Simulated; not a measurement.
Problem. Li (fcc (Cu type), Fm-3m) is relaxed with plane-wave PAW LDA. What lattice parameters of the conventional cell result?

Solution. a = 4.234 Å.

The first step of the workflow began from a Materials Project structure, measured or hypothetical; the Crystallography Open Database files this formula in space group No. 225, but the cells were not matched. It is not the phase usual at ambient conditions (space group No. 229). Symmetry was held in the LDA relaxation; whether a distortion lowers the energy is not shown.

Potentials: the later of the program's two PAW sets.
